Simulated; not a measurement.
KF:
```
KF
1.0
    0.00000     2.65875     2.65875
    2.65875     0.00000     2.65875
    2.65875     2.65875     0.00000
K F
1 1
Direct
  0.00000   0.00000   0.00000
  0.50000   0.50000   0.50000
```

Relaxed with r²SCAN.

Task: Give charges and volumes of the symmetry-independent atoms from Bader basins, r²SCAN in a plane-wave PAW code.

Result: 

```csv
atom,Bader charge (e),Bader volume (Å³)
K1,+0.87,19.5
F2,-0.87,18.1
```

Space group Fm-3m (rock salt). Symmetry was held in the r²SCAN relaxation; phonons on a q-mesh show no instability.

Potentials: the later of the program's two PAW sets.
